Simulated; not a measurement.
# Elastic constants of ZrGeO3: input and output

All numbers below come from an electronic-structure code, DFT PBE, scalar-relativistic, plane waves, PAW.

It can be run as:
```bash
dft run input.yaml --threads 1 --pin off --backend cpu --events-out ev --progress --plain --runs-dir out  # memory cap (--max-ram) not shown
```

Input (bare energies are in eV):
```yaml
crystal:
  lattice:
    - [3.8476039174, 0.0, 0.0]
    - [0.0, 3.8476039174, 0.0]
    - [0.0, 0.0, 3.8476039174]
  atoms:
    - { symbol: Zr, position: [0.5, 0.5, 0.5] }
    - { symbol: Ge, position: [0.0, 0.0, 0.0] }
    - { symbol: O, position: [0.0, 0.0, 0.5] }
    - { symbol: O, position: [0.5, 0.0, 0.0] }
    - { symbol: O, position: [0.0, 0.5, 0.0] }
basis:
  ecutwfc: 420
kpoints:
  mp_grid: { grid: [10, 10, 10] }
hamiltonian:
  xc: pbe
scf:
  occupations: { method: fermi_dirac, width: 0.15 }
output:
  forces: true
  stress: true
  eigenvalues: true
elastic:
  mode: clamped_ion
  amplitude: 0.005
```

From the output:
```
--- Elastic constants: 2 strain directions × 4 members + reference (group order 48) ---
  dense FFT box of the reference and of every strained cell: 27×27×27
  strains applied: 11, 23; error gains: componentwise 1.00 (the most a stress slope's error grows in a printed constant), spectral 1.73 (1 for all six strains in a standard setting)
  C = ∂σ_k/∂η_j (tension-positive GPa; Voigt order 11 22 33 23 13 12):
       226.580    117.666    117.666     -0.000     -0.000     -0.000
       117.666    226.580    117.666     -0.000     -0.000     -0.000
       117.666    117.666    226.580     -0.000     -0.000     -0.000
         0.000      0.000     -0.000     27.717      0.000     -0.000
         0.000      0.000     -0.000     -0.000     27.717     -0.000
        -0.000      0.000      0.000     -0.000     -0.000     27.717
  reference stress σ⁰ (GPa):     -0.000     -0.000     -0.000     -0.000     -0.000      0.000
  C* (energy form; C + prestress term) asymmetry max|C*_kj − C*_jk| = 4.263e-14 GPa — a small one proves nothing (zero by symmetry where the batch's group is 432, −43m or m−3m); a large one is finite-difference/SCF noise where every solve ...
  moduli (Voigt/Reuss/Hill, GPa): K = 153.97/153.97/153.97   G = 38.41/34.49/36.45   E = 101.36   ν = 0.390
  mechanically stable: yes (min eigenvalue of sym C = 27.72 GPa)
  strain η (Voigt 11):  stress-route row diagonal C_11 = 226.58 GPa, energy-path curvature d²(F+E_count+ΔE)/dδ²/Ω₀ = 226.94 GPa
    cells at ±δ against ±2δ: C21 117.71 and 117.82 GPa, apart by 0.05 % of the column's largest entry
         δ    σ_11 (GPa) F (eV) n_scf n_hpsi n_pw
    -1.000e-2      -2.3537      -10180.2137859      11   81367   1124
    -5.000e-3      -1.1547      -10180.2168881       6   68051   1126
     5.000e-3       1.1113      -10180.2170092       8   78231   1141
     1.000e-2       2.1794      -10180.2140229      10   69813   1141
  strain η (Voigt 23):  stress-route row diagonal C_44 = 27.72 GPa, energy-path curvature d²(F+E_count+ΔE)/dδ²/Ω₀ = 28.13 GPa
    cells at ±δ against ±2δ: C44 27.74 and 27.83 GPa, apart by 0.30 % of the column's largest entry
         δ    σ_23 (GPa) F (eV) n_scf n_hpsi n_pw
    -1.000e-2      -0.2783      -10180.2174447      10  111917   1137
    -5.000e-3      -0.1387      -10180.2178082       7  106075   1141
     5.000e-3       0.1387      -10180.2178082       7  105827   1141
     1.000e-2       0.2783      -10180.2174447       9  100155   1137
```

The cell was built by swapping an element in a database structure (itself possibly hypothetical) and relaxing; it need not be the stable form of this composition. In a metal, frequencies and elastic constants depend on the k mesh and the smearing, soft modes and shear constants most. A semilocal functional can close a gap that the real compound has.

Every atom sits on an inversion centre, so no strain shifts the atoms against each other, and clamped-ion and relaxed constants are the same.

Symmetry holds off the tilts and polar distortions that many cubic perovskites undergo.

Timing: the PBE elastic-constant run behind this (5 atoms in its input) took 95 s (wall time) on one thread (processor not recorded). The program was a development build.
